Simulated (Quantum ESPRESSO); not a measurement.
Field gradients of SnH8(NF3)2 from a PBE PAW density (pw.x of a modified build of Quantum ESPRESSO, JTH datasets) with the all-electron reconstruction of Petrilli and co-workers, 30 Ha, k-mesh 4×4×5 through Γ:

```xyz
17
Lattice="6.2236 0.0000 0.0000 -3.1118 5.3898 0.0000 0.0000 0.0000 4.9375" Properties=species:S:1:pos:R:3 pbc="T T T"
Sn     0.0000     0.0000     0.0000
H      0.0000     3.5932     4.2583
H      3.1118     1.7966     0.6792
H      0.8373     4.0766     2.8654
H      2.2745     1.3132     2.0721
H     -0.8373     4.0766     2.8654
H      3.9491     1.3132     2.0721
H      0.0000     2.6264     2.8654
H      3.1118     2.7634     2.0721
N      0.0000     3.5932     3.2305
N      3.1118     1.7966     1.7070
F      1.4282     0.8246     3.8056
F      1.6835     4.5652     1.1319
F      4.7953     0.8246     3.8056
F     -1.6835     4.5652     1.1319
F      3.1118     3.7406     3.8056
F      0.0000     1.6492     1.1319
```
The cell was made here from a computed Materials Project entry: strained by +2 % along the unique axis and by -1 % across it, atoms relaxed (PBE without dispersion, pw.x of Quantum ESPRESSO, symmetry kept). The parent is SnH8(NF3)2 in P-3m1; whether this form has been observed was not checked. Stability against distortions was not tested.

Vzz is the sum of three terms, each taken along its main axis: the smooth valence density, the ions (nucleus and frozen core) with the augmentation charges of all other spheres, and the all-electron minus smooth density in the atom's own sphere. The split hangs on the datasets.  Cores are frozen. Against all-electron runs on small test molecules, this scheme's |Vzz| missed by −3 to +1 % on H, under 1 % on N, −6 to +4 % (−29 % in KF) on F. Sn had no test against all-electron runs. Spin–orbit coupling is left out, a limit on Sn.

| site | smooth valence density | ions and other spheres | own sphere | Vzz (a.u.) |
|---|---|---|---|---|
| Sn (atom 1) | -0.017 | 0.017 | (withheld) | (withheld) |
| H1 (atoms 2, 3) | -1.012 | 1.336 | (withheld) | (withheld) |
| H2 (atoms 4, 5, 6, 7, 8, 9) | -1.126 | 1.426 | (withheld) | (withheld) |
| N (atoms 10, 11) | 0.044 | -0.018 | (withheld) | (withheld) |
| F (atoms 12, 13, 14, 15, 16, 17) | -0.122 | 0.341 | (withheld) | (withheld) |

Q: What belongs in the gaps?

A: 
- Sn (atom 1), own sphere: 0.089
- Sn (atom 1), Vzz (a.u.): 0.089
- H1 (atoms 2, 3), own sphere: -0.003
- H1 (atoms 2, 3), Vzz (a.u.): 0.321
- H2 (atoms 4, 5, 6, 7, 8, 9), own sphere: -0.004
- H2 (atoms 4, 5, 6, 7, 8, 9), Vzz (a.u.): 0.297
- N (atoms 10, 11), own sphere: 0.030
- N (atoms 10, 11), Vzz (a.u.): 0.056
- F (atoms 12, 13, 14, 15, 16, 17), own sphere: 1.022
- F (atoms 12, 13, 14, 15, 16, 17), Vzz (a.u.): 1.241
